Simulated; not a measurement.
**Property card for TiAl**

TiAl:
```
TiAl
1.0
    2.81205     0.00000     0.00000
   -1.40603     2.43531     0.00000
    0.00000     0.00000     4.59066
Ti Al
1 1
Direct
  0.00000   0.00000   0.00000
  0.33333   0.66667   0.50000
```

Space group P-6m2 (No. 187); conventional cell a = b = 2.812 Å, c = 4.591 Å, α = β = 90.00°, γ = 120.00°.

Method: LDA (plane waves, PAW). Structure relaxed to zero pressure with the same functional. Other levels are named where they apply.

**Cell and energy**

* **Volume per atom**: 15.72 Å³
* **Density**: 3.95 g/cm³
* **Formation energy from the elements (no fitted shifts)**: -0.24 eV/atom

**Electronic structure**

Electronic character: metallic (no gap)
Density of states at the Fermi level: 1.3 states/eV per atom (mean over ±0.08 eV)

**Mechanics**

Bulk modulus (Birch–Murnaghan fit): 115 GPa
Pressure derivative B′: 3.7
Elastic constants (relaxed ions, GPa): C11 = 141, C12 = 119, C13 = 72.1, C33 = 252, C44 = 74.1
Mechanical stability: stable (all eigenvalues of C positive)
Hill bulk and shear moduli: 117 and 36.3 GPa
Young's modulus: 98.7 GPa
Poisson's ratio: 0.36
Debye temperature from the elastic constants: 405 K

**Phonons**

Highest zone-centre frequency: 345 cm⁻¹
Zone-centre stability: no imaginary mode at Γ
Dynamical stability on the path: stable (no imaginary branch)
Zero-point energy: 40.2 meV/atom
Vibrational entropy at 300 K: 26.7 J/(K·mol of atoms)

The workflow started from a Materials Project entry (that database holds measured and hypothetical structures alike); the Crystallography Open Database copy checked does not list it. With Ti and Al taken as one species the cell has the higher symmetry P6_3/mmc, so it may be an ordered model of a mixed-site phase. It is not the phase usual at ambient conditions (space group No. 123). Symmetry was held in the LDA relaxation. The run is not spin-polarised. As this level gives no gap, shear constants depend on the k-mesh and smearing (Fermi–Dirac, 0.1 eV here). As this level gives no gap, phonon frequencies hold no LO–TO term and depend on the k-mesh and smearing (Fermi–Dirac, 0.1 eV here). Axis ratios of metals converge slowly with the k-mesh, so a and c are less sure than the volume. On the denser mesh and wider smearing of the elastic run this cell carries a stress of 0.4 GPa. The references are the lowest solids computed at this level, not always the standard phases.

Potentials: the earlier of the program's two PAW sets. The files were generated under PBE; for other functionals the program regenerates the frozen cores, and for LDA and PBEsol the local potential too.
